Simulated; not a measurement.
BaHfO3:
```
CELL_PARAMETERS angstrom
      4.17483     0.00000     0.00000
      0.00000     4.17483     0.00000
      0.00000     0.00000     4.17483
ATOMIC_POSITIONS crystal
  Ba 0.00000 0.00000 0.00000
  Hf 0.50000 0.50000 0.50000
  O  0.00000 0.50000 0.50000
  O  0.50000 0.50000 0.00000
  O  0.50000 0.00000 0.50000
```

Relaxed with HSE06.

Give charges and volumes of the independent atoms from Bader basins, plane-wave PAW HSE06.



| atom | Bader charge (e) | Bader volume (Å³) |
|---|---|---|
| Ba1 | +1.59 | 22.1 |
| Hf2 | +2.73 | 9.7 |
| O3 | -1.44 | 13.7 |

Space group Pm-3m (cubic perovskite). The cell was relaxed with HSE06 under the symmetry of its start. No spin polarisation was allowed. Scalar-relativistic: spin–orbit coupling is off unless named, which matters more the heavier the elements.

Potentials: the later of the program's two PAW sets.
